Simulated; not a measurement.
In the unnamed program at the PBE level (PAW), BaTiO3 in the trigonal phase (R3m; Ba on 3a, Ti on 3a, O on 9b) relaxes to a = 5.726 Å, c = 7.069 Å. Ba has 12 nearest neighbours from 2.78 Å (cuboctahedral). Its formation energy from the elements is -3088 meV/atom, with no fitted shifts.

It is gapped at this level: 2.62 eV (indirect). Electrons at the band edge weigh 1.2, 2.0, 2.3 mₑ (principal values). The hole mass is 1.3, 1.3, 2.5 mₑ (principal values).

The bulk modulus is 95.1 GPa.

This is a known low-temperature phase of the composition, computed here at zero pressure and temperature. Symmetry was held in the PBE relaxation; its stability against distortions is not shown here. The run is not spin-polarised. The references are the lowest solids computed at this level, not always the standard phases (solids in place of the gases). Scalar-relativistic: spin–orbit coupling is off unless named, which matters more the heavier the elements.

Potentials: the later of the program's two PAW sets.
